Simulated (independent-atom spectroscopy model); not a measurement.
**X-ray reflectivity of B₄C / Si**

Calculated: specular X-ray reflectivity by Parratt recursion with Névot-Croce roughness and Henke factors; no beam divergence or background; θ is the grazing angle of incidence, not 2θ. Photon energy 17479.3 eV; layers from the top.

| layer | density (g/cm³) | thickness (nm) | roughness of its top (nm) |
| --- | --- | --- | --- |
| B₄C | 2.44 | 2.12 | 0.67 |
| Si | 2.33 | substrate | 0.69 |

| θ (°) | log₁₀ R |
| --- | --- |
| 0.1 | -0.02 |
| 0.15 | -1.66 |
| 0.2 | -2.32 |
| 0.25 | -2.80 |
| 0.3 | -3.20 |
| 0.35 | -3.55 |
| 0.4 | -3.86 |
| 0.45 | -4.15 |
| 0.5 | -4.43 |
| 0.55 | -4.70 |
| 0.6 | -4.96 |
| 0.65 | -5.21 |
| 0.7 | -5.46 |
| 0.75 | -5.72 |
| 0.8 | -5.97 |
| 0.85 | -6.22 |
| 0.9 | -6.48 |
| 0.95 | -6.75 |
| 1 | -7.02 |
| 1.05 | -7.30 |
| 1.1 | -7.58 |
| 1.15 | -7.87 |
| 1.2 | -8.17 |
| 1.25 | -8.47 |
| 1.3 | -8.78 |

The reflectivity stays below one half from 0.15° on. Away from its ends the grid shows no minima deeper than 0.02 in log₁₀ R, and log₁₀ R is -8.8 at 1.3°.
